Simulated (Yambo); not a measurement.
Yambo run on Mg2SeS (space group P-4m2, No. 115). The wavefunctions are PBE (stringent potentials; pw.x of Quantum ESPRESSO, ONCV potentials, no spin-orbit coupling) ones on a 4×4×2 mesh (25 occupied bands); a = b = 4.098 Å, c = 5.787 Å, α = β = γ = 90.00°.

Yambo input:

```
rim_cut
HF_and_locXC
RandQpts= 1000000
RandGvec= 1 Ry
EXXRLvcs= 104 Ry
VXCRLvcs= 416 Ry
% QPkrange
 1 | 1 | 25 | 26 |
 6 | 6 | 25 | 26 |
 11 | 11 | 25 | 26 |
 12 | 12 | 25 | 26 |
%
```

k points by index: 1 = Γ, 6 = R, 11 = M, 12 = A.

The o-*.hf file then holds:

```
#    K-point    Band    Eo [eV]    Ehf [eV]    Vxc [eV]    Vnlxc [eV]
#
    1    25    0.000000    -2.910857    -13.59701    -16.50787
    1    26    2.852197    6.589356    -9.066534    -5.329374
    6    25    -0.076374    -2.981803    -13.71705    -16.62248
    6    26    4.441711    8.579194    -9.075138    -4.937655
    11    25    -1.041875    -4.226145    -12.93577    -16.12004
    11    26    3.335972    6.961635    -7.559081    -3.933418
    12    25    -1.402147    -4.574472    -12.15089    -15.32321
    12    26    5.215070    9.205945    -8.845846    -4.854970
```
Exchange alone, without screening.

Geometry relaxed with PBEsol.

The structure is a Materials Project entry; no match was found in the copy of COD used, and its stability was not checked.
